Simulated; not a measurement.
The relaxed structure here is a generated cell of TiC: the first start was made by a random draw of sites in a space group, and the end was not matched to a known phase here, so it may be hypothetical. Known forms of TiC include space group No. 225.

A relaxed structure of TiC. Space group P6/mmm (No. 191). These are PBE (plane waves to 420 eV, PAW, scalar-relativistic) values and carry that method's errors.

```xyz
2
Lattice="2.7674 0.0000 0.0000 -1.3837 2.3966 0.0000 0.0000 0.0000 4.1747" Properties=species:S:1:pos:R:3 pbc="T T T"
C      0.0000     0.0000     0.0000
Ti     0.0000     0.0000     2.0873
```

| Item | Result |
|---|---|
| Volume per atom | 13.84 Å³ |
| Density | 3.59 g/cm³ |
| Band gap | zero (metallic) |
| Density of states at the Fermi level | about 0.68 states/eV/atom (0.05 eV Fermi–Dirac broadening, 19×19×11 k-mesh) |
| Shortest distances | C–Ti 2.09 Å; C–C 2.77 Å; Ti–Ti 2.77 Å |
| k-mesh | 19×19×11 |

Band energies at high-symmetry points (eV from the Fermi level; labels of this space group; no spin-orbit coupling), from −5 eV up to 1.0 eV:

```csv
point,energies
Γ,-2.95 -2.01
M,-3.46 -1.77 -0.46 0.32
K,-2.23 -2.23 0.60 0.60 0.67
A,-2.43
L,-4.35 -2.84 -1.66 0.52
H,-2.82 -2.82 -2.52 0.14 0.14
```

No spin polarisation in the result.

The run could not lose the symmetry of its start: the end is stationary, and may be a saddle point rather than a minimum.

All atoms sit on sites fixed by symmetry, so only the cell could relax.
